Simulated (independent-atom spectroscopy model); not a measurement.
## Angle-resolved photoemission from 0.66 nm B₄C on SiC

Calculated: angle-resolved photoelectron peak ratio of a uniform film on a substrate, with effective attenuation lengths from TPP-2M inelastic mean free paths (nominal band gaps) corrected for elastic scattering by the single-scattering albedo, Dirac-Hartree-Slater cross sections, magic-angle geometry in the dipole approximation. Angles are from the surface normal. Film B₄C (2.42 g/cm³) on SiC (3.21 g/cm³), photon energy 1486.7 eV, peaks B 1s (film) and Si 2s (substrate).

Attenuation lengths: 2.94 nm for the film peak in the film, 3.01 nm for the substrate peak in the film and 2.54 nm in the substrate.

The ratio is R = R∞·[1 − exp(−d/(L_f cos θ))]/exp(−d/(L_s cos θ)), with L_f and L_s the first two lengths and R∞ = 1.275 the ratio of the bulk signals, which holds the third.

| emission angle (°) | film/substrate ratio |
| --- | --- |
| 0 | 0.320 |
| 10 | 0.325 |
| 20 | 0.342 |
| 30 | 0.375 |
| 40 | 0.432 |
| 45 | 0.473 |
| 50 | 0.529 |
| 55 | 0.606 |
